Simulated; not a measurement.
Each is relaxed and computed with DFT-r²SCAN with PAW potentials. Which is the only metal?
(A) LaHO2, P2_1/m (La on 2e, H on 2e, O on 2e, O on 2e)
(B) K2ZnI4, P2_1/m (Pearson symbol mP14)
(C) LaSi2Ru, P2_1/m (La on 2e, Si on 2e, Si on 2e, Ru on 2e)
(D) NaLaS2, I4_1/amd (Na on 4a, La on 4b, S on 8e)

C, LaSi2Ru, P2_1/m (La on 2e, Si on 2e, Si on 2e, Ru on 2e). LaSi2Ru: metal; LaHO2: gap 4.40 eV (indirect); K2ZnI4: gap 3.70 eV (direct); NaLaS2: gap 2.79 eV (indirect). Standing as an ambient phase not checked: LaSi2Ru, P2_1/m (La on 2e, Si on 2e, Si on 2e, Ru on 2e); LaHO2, P2_1/m (La on 2e, H on 2e, O on 2e, O on 2e); K2ZnI4, P2_1/m (Pearson symbol mP14); NaLaS2, I4_1/amd (Na on 4a, La on 4b, S on 8e). All cells were relaxed under the symmetry of their starts (and spin orders); stability against distortions was not tested throughout. Rows with no word on spin ran without spin polarisation. Spin–orbit coupling is left out wherever it is not named.

Potentials: the later of the program's two PAW sets.
